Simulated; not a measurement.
The relaxed structure here is a generated cell of TaAs: the first start was made by a random draw of sites in a space group, and the end was not matched to a known phase here, so it may be hypothetical. Known forms of TaAs include space group No. 109.

The end point of a relaxation of TaAs. Computed with r2SCAN (plane waves to 500 eV, PAW, scalar-relativistic).

```cif
data_As4Ta4
_chemical_formula_sum 'As4 Ta4'
_space_group_name_H-M_alt 'P 1'
_space_group_IT_number 1
_cell_length_a 6.01781
_cell_length_b 6.01781
_cell_length_c 6.01781
_cell_angle_alpha 118.220
_cell_angle_beta 107.393
_cell_angle_gamma 103.192
loop_
_space_group_symop_operation_xyz
  'x, y, z'
loop_
_atom_site_label
_atom_site_type_symbol
_atom_site_fract_x
_atom_site_fract_y
_atom_site_fract_z
_atom_site_occupancy
As1 As 0.22506 0.79578 0.02084 1
As2 As 0.77494 0.79578 0.57073 1
As3 As 0.77494 0.20422 0.97916 1
As4 As 0.22506 0.20422 0.42927 1
Ta1 Ta 0.71260 0.91603 0.20343 1
Ta2 Ta 0.28740 0.49083 0.20343 1
Ta3 Ta 0.71260 0.50917 0.79657 1
Ta4 Ta 0.28740 0.08397 0.79657 1
```

Determine the symmetry and give the standard cell with its independent sites.

Space group Immm (No. 71); a = 6.1790 Å, b = 7.1258 Å, c = 7.4765 Å, α = β = γ = 90.00°

| atom | site | symmetry | x | y | z |
|---|---|---|---|---|---|
| As | 8n | ..m | 0.2042 | 0.2251 | 0.0000 |
| Ta | 8m | .m. | 0.2034 | 0.0000 | 0.2874 |

Give the shortest distances between elements (the closest pairs, up to four, under 3.6 Å).

Ta–Ta 2.51 Å; As–As 2.52 Å; As–Ta 2.59 Å.

```yaml
volume_per_atom: 20.57 Å³
band_gap: zero (metallic)
Density of states at the Fermi level: about 0.69 states/eV/atom (0.05 eV Fermi–Dirac broadening, 10×10×10 k-mesh)
```

No spin polarisation in the result.

The run could not lose the symmetry of its start, so the end can be a saddle point.
